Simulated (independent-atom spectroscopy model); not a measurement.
BrF₃: ion backscattering

Material: BrF₃, density 3.536 g/cm³ (from a cell in the Crystallography Open Database). Calculated for a thin film: kinematic factor at the mean atomic weight, Rutherford cross section in the laboratory frame with L'Ecuyer screening, area = atoms × cross section. Energy loss, isotope splitting and nuclear resonances are left out, resolution is ideal, and atoms about as light as the ion give no peak.

Conditions: 1.5 MeV ⁴He ions, scattering angle 160°.

| energy (keV) | assignment | relative intensity | kinematic factor | cross section (b/sr) |
| --- | --- | --- | --- | --- |
| 654 | F | 18.4 | 0.4360 | 0.182 |
| 1235 | Br | 100.0 | 0.8232 | 2.96 |

Task: How do the shares of the listed intensity compare with the atomic fractions?

Result: Br: 84.4 % of the intensity, 25.0 % of the atoms; F: 15.6 % of the intensity, 75.0 % of the atoms. The Rutherford cross section grows roughly as Z².
